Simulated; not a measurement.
## Is this Ta₃WN₂ stable against decomposition?

Theory: DFT PBE, scalar-relativistic, plane waves, PAW. Settings: cutoff 420 eV, Γ-centred meshes spaced at most about 0.3 Å⁻¹, and about 0.25 Å⁻¹ or finer for metals (2π included), Gaussian smearing. No spin polarisation.

Formation energies are uncorrected and refer to the elements' standard structures at the same level (N₂ as a molecule).

These are static total energies at zero pressure. Spin–orbit coupling, which can matter for Ta and W, is left out.

The competitors are the elements and 14 reference phases of this chemical system (from databases or known types, among them Ta2N, Ta3N, Ta3N5, Ta3W, Ta4N3, Ta4N5, Ta5N6, TaN), relaxed at the same level; other known phases may be missing.

The candidate was reached from: random cell.

```cif
data_structure
_symmetry_space_group_name_H-M 'P6/mmm'
_symmetry_Int_Tables_number 191
_cell_length_a 4.8641
_cell_length_b 4.8641
_cell_length_c 4.5402
_cell_angle_alpha 90.000
_cell_angle_beta 90.000
_cell_angle_gamma 120.000
_cell_volume 93.02
loop_
_atom_site_label
_atom_site_type_symbol
_atom_site_symmetry_multiplicity
_atom_site_Wyckoff_symbol
_atom_site_fract_x
_atom_site_fract_y
_atom_site_fract_z
_atom_site_occupancy
Ta1 Ta 2 d 0.33333 0.66667 0.50000 1
Ta2 Ta 1 b 0.00000 0.00000 0.50000 1
W1 W 1 a 0.00000 0.00000 0.00000 1
N1 N 2 c 0.33333 0.66667 0.00000 1
```

The lowest competing mixture at this composition:

```json
{"phase": "W", "space group": "-", "source": "element", "share of atoms": "0.1667", "ΔE_f (eV/atom)": "0.000"}
{"phase": "TaN", "space group": "P-62m (No. 189)", "source": "Materials Project", "share of atoms": "0.3333", "ΔE_f (eV/atom)": "-1.164"}
{"phase": "Ta2N", "space group": "P-31m (No. 162)", "source": "Materials Project", "share of atoms": "0.5000", "ΔE_f (eV/atom)": "-0.913"}
```

Problem. What are the hull's energy here, the candidate's formation energy and its margin?

Solution. The hull lies at -0.844 eV/atom, the weighted sum of the last column. The candidate has 1.383 eV/atom, which is 2.23 eV/atom above it. The candidate matches no cell in the subsets of the Crystallography Open Database and the Materials Project at hand. The margin is far too high for a likely synthesis.
